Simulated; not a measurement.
CsVBr3:
```yaml
crystal:
  lattice:
    - [7.74380, 0.00000, 0.00000]
    - [-3.87190, 6.70633, 0.00000]
    - [0.00000, 0.00000, 6.40839]
  atoms:
    - { symbol: Cs, position: [0.66667, 0.33333, 0.25000] }
    - { symbol: Cs, position: [0.33333, 0.66667, 0.75000] }
    - { symbol: V, position: [0.00000, 0.00000, 0.50000] }
    - { symbol: V, position: [0.00000, 0.00000, 0.00000] }
    - { symbol: Br, position: [0.15697, 0.84303, 0.25000] }
    - { symbol: Br, position: [0.84303, 0.15697, 0.75000] }
    - { symbol: Br, position: [0.31393, 0.15697, 0.75000] }
    - { symbol: Br, position: [0.68607, 0.84303, 0.25000] }
    - { symbol: Br, position: [0.15697, 0.31393, 0.25000] }
    - { symbol: Br, position: [0.84303, 0.68607, 0.75000] }
```
The run is spin-polarised; directions of the spins, atom by atom: 0 0 ↑ ↓ 0 0 0 0 0 0.

Relaxed with HSE06. Special points in fractions of this cell's reciprocal vectors: Γ (0.000, 0.000, 0.000); M (0.500, 0.000, 0.000); K (0.333, 0.333, 0.000); A (0.000, 0.000, 0.500); L (0.500, 0.000, 0.500); H (0.333, 0.333, 0.500).

Question: List the band energies nearest the valence-band maximum at these points for plane-wave PAW HSE06.

Answer: In eV from the valence-band maximum; about four levels below and three above (degenerate sets whole), none deeper than 8.9 eV; points with the same levels are listed once.

| k | below | above |
|---|---|---|
| Γ ↑ | -1.46 -0.47 -0.19 -0.19 | 4.24 4.24 4.32 |
| M ↑ | -1.70 -0.40 -0.19 -0.10 | 4.17 4.35 5.05 |
| K ↑ | -1.69 -0.38 -0.14 -0.14 | 4.27 4.27 5.32 |
| A ↑ | -1.78 -1.78 -0.24 -0.24 -0.14 | 4.46 4.46 4.72 |
| L ↑ | -1.81 -0.26 -0.16 -0.01 | 4.12 4.43 5.02 |
| H ↑ | -1.97 -1.97 -0.20 -0.20 0.00 | 4.23 4.23 5.14 5.14 |

Space group P6_3/mmc. The first step of the workflow began from a Materials Project structure, measured or hypothetical; the Crystallography Open Database files this formula in space group No. 194, but the cells were not matched. Its standing as an ambient phase is unchecked. The HSE06 relaxation kept the symmetry of its start, as lowered by the spin order; its stability against distortions is not shown here. Spin order of the final state: antiferromagnetic, chosen from 5 collinear starts compared on coarse meshes with r²SCAN (ties went to the first, and starts can fall back to one state), not a proven ground state. Other orbital occupations within this spin state were not tried. The hybrid was solved on a coarse mesh, the path and, where they were found, the r²SCAN edge points; its band edges are the extreme levels among these. Point labels and valley counts follow the cell and symmetry of the run, lower than the named group. Scalar-relativistic: spin–orbit coupling is off unless named, which matters more the heavier the elements.

Potentials: the later of the program's two PAW sets.
